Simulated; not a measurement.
YbTi₂: settings compared

Launch command:

```bash
dft run input.yaml --threads 1 --pin off --max-ram 2560MiB --backend cpu --events-out ev --progress --plain --runs-dir out
```

Input:

```yaml
crystal:
  lattice:
    - [0.0, 3.75544251, 3.75544251]
    - [3.75544251, 0.0, 3.75544251]
    - [3.75544251, 3.75544251, 0.0]
  atoms:
    - { symbol: Ti, position: [0.625, 0.625, 0.625], spin: -0.5 }
    - { symbol: Ti, position: [0.125, 0.625, 0.625], spin: -0.5 }
    - { symbol: Ti, position: [0.625, 0.625, 0.125], spin: -0.5 }
    - { symbol: Ti, position: [0.625, 0.125, 0.625], spin: -0.5 }
    - { symbol: Yb, position: [0.0, 0.0, 0.0] }
    - { symbol: Yb, position: [0.25, 0.25, 0.25] }
kpoints:
  mp_grid: { grid: [4, 4, 4], shift: [0, 0, 0] }
magnetization:
  spin_polarized: true
scf:
  occupations: { method: fermi_dirac }
hamiltonian:
  pseudopotentials: { kind: paw }
  xc: pbe
basis:
  ecutwfc: 420
output:
  forces: true
  stress: true
  eigenvalues: true
  write_density: true
  write_potential: true
  elf: true
  volumetric_format: npy
```

Origin of the cell: a known structure type with other elements, at an estimated volume, so it need not be a known compound.

The smearing width isn't typed, so it takes its default of 0.1 eV.

Output of this run (shortened):

```
Pseudopotentials: kind: paw
Pseudopotential: Ti, paw, valence charge 12, recommended cutoff 420 eV (normal), Ti.paw
Pseudopotential: Yb, paw, valence charge 24, recommended cutoff 420 eV (normal), Yb.paw
Functional definition: PBE
  exchange = pbe_x(kappa = kappa, mu = beta*pi^2/3)
  correlation = pbe_c(beta = beta)
Crystal: 6 atoms, lattice volume = 105.929 Å³
Basis set: ecut = 420 eV, 2085 PW (Γ), exchange–correlation on 72×72×72 points (8 copies of the dense FFT grid, shifted against one another)
Bands: 59, of which v1, the nominal top of the filled ones, is band 48 counted from 1 (47 counted from 0)
Symmetry: 48 space group operations
Space group: Fd-3m (ITA 227), of the structure as read, at distance tolerance 4.7e-5 Å
Magnetic group: BNS 227.128 (UNI 1630), of the structure as read, at distance tolerance 4.7e-5 Å
[… 6 lines left out …]
Initial density: superposition of atomic densities (chi_scale 0.1, normalization cell)
Starting moments: Σ|m| = 2 μB on 4 of 6 sites
Functional: x = pbe(κ = 0.804, μ = 0.219515), c = pbe(β = 0.066725)
SCF iter   1: F=—  HF=-37582.349217 eV  Δρ=3.63e-2  dr2=5.07e0  dr2_m=1.42e-1  M=-1.133 μB ∫|m|=1.322 μB
SCF iter   2: F=—  HF=-37584.018725 eV  Δρ=1.69e-2  dr2=2.17e0  dr2_m=5.92e-2  M=-1.315 μB ∫|m|=1.315 μB  defer=7
SCF iter   3: F=—  HF=-37584.389036 eV  Δρ=1.47e-2  dr2=1.97e0  dr2_m=1.75e-2  M=-1.509 μB ∫|m|=1.509 μB  defer=2
SCF iter   4: F=—  HF=-37584.879112 eV  Δρ=4.88e-3  dr2=2.50e-1  dr2_m=2.96e-3  M=-1.752 μB ∫|m|=1.752 μB  defer=3
SCF iter   5: F=—  HF=-37584.813660 eV  Δρ=3.31e-3  dr2=2.43e-2  dr2_m=2.69e-3  M=-1.931 μB ∫|m|=1.931 μB  defer=1
[… 6 lines left out …]
SCF iter  12: F=—  HF=-37584.902222 eV  Δρ=5.69e-5  dr2=4.57e-6  dr2_m=1.55e-6  M=-3.246 μB ∫|m|=3.246 μB
SCF iter  13: F=—  HF=-37584.902221 eV  Δρ=2.67e-5  dr2=3.51e-7  dr2_m=5.73e-7  M=-3.250 μB ∫|m|=3.250 μB
SCF iter  14: F=—  HF=-37584.902221 eV  Δρ=1.03e-5  dr2=4.43e-7  dr2_m=9.61e-9  M=-3.259 μB ∫|m|=3.259 μB
SCF iter  15: F=—  HF=-37584.902222 eV  Δρ=2.16e-6  dr2=3.95e-9  dr2_m=2.68e-9  M=-3.259 μB ∫|m|=3.259 μB
SCF iter  16: F=-37584.902221 eV  HF=-37584.902222 eV  Δρ=3.00e-6  dr2=3.01e-8  dr2_m=2.62e-10  M=-3.260 μB ∫|m|=3.260 μB
SCF 1 converged in 16 iterations: F = -37584.902221 eV  dr2 = 3.01e-8
SCF converged after 16 iterations
Magnetization: -3.2596 μB (46.3702 up, 49.6298 down)
Absolute magnetization: 3.2596 μB (∫|ρ↑−ρ↓|, with the PAW one-centre terms)
Spin contamination: 0.0650 ħ² per cell (⟨S²⟩ above its minimum at these occupations)
Per-site moments (μB) at R_I (Å): [(-0.498933, 1.095393), (-0.498933, 1.095393), (-0.498933, 1.095393), (-0.498933, 1.095393), (-0.166088, 1.284462), (-0.166088, 1.284462)]
Free energy (F): -37584.902221 eV
Harris-Foulkes:  -37584.902222 eV  (|F-HF|=4.20e-8)
Internal energy: -37584.391096 eV  (E = F + TS)
E sigma→0 (E₀):  -37584.646659 eV
Entropy (-TS):   -0.511125 eV (-85.188 meV/atom)
Fermi energy:    16.407929 eV
--- Per-component energies (eV) ---
  E_band       = -187.992986
  E_kinetic    = 1854.162343
  E_local      = -13786.835832  (includes V_loc(G=0)·N_el)
  E_nonlocal   = 1096.901332
  E_hartree    = 5996.205088
  E_xc         = -734.584809
  E_vxc        = -918.675286  (∫ρ·V_xc dr)
  E_paw        = -18881.881831  (= ΣΔE_a)
  E_vpaw       = -425.935438  (= ΣTr[D̂ρ^β])
  E_aug_tail   = 0.000441  (compensation charges beyond the density's cutoff)
  E_ewald      = -13128.357827
  E_smearing   = -0.511125  (= −TS)
  Σ components = -37584.902221   (vs F -37584.902221, Δ=0.00e0)
[… 2 lines left out …]
  atom   2  Ti     0.000000    -0.000000    -0.000000
  atom   3  Ti     0.000000     0.000000     0.000000
  atom   4  Ti     0.000000    -0.000000    -0.000000
  atom   5  Yb     0.000000     0.000000     0.000000
  atom   6  Yb    -0.000000     0.000000    -0.000000
  max |Σ_I F_I| component: 4.63e-18 eV/Å
--- Stress (GPa, compression-positive) ---
       22.310477       0.000000      -0.000000
       -0.000000      22.310477      -0.000000
        0.000000       0.000000      22.310477
  P = ⅓ Tr σ = 22.3105 GPa (223.105 kbar)
```

The same input was run again with these changes:

1. `scf.algorithm` default → density_mixing; `crystal.symmetry` default → { detect: false }
2. `scf.lower_state_search` default → standard; `kpoints.mp_grid.grid` [4, 4, 4] → [5, 5, 5]; `basis.ecutrho_ratio` default → 6
3. `scf.convergence.dr2_threshold` default → 0.0; `scf.max_iter` default → 60

```tsv
run	end	SCF iterations	P (GPa)	max force component (eV/Å)	moment (μB)	ΔE(σ→0) (meV/atom)
base	converged	16	22.31	0.000	3.26	0
1	converged	21	22.31	0.000	3.26	0.00
2	converged	15	22.07	0.000	2.80	-6.44
3	input refused	0	–	–	–	–
```

Energies are compared only where functional, datasets, charge and starting cell are the same.

Caveats of the base run: f shells without a U or exact exchange are poorly placed; no spin-orbit coupling, though heavy elements are present; one start, so the magnetic state may not be the lowest; the k mesh is coarse if the cell is a metal.

Time of the base run: 9.7 s of wall time on 1 CPU thread(s) of a shared host, from the program's own first density.
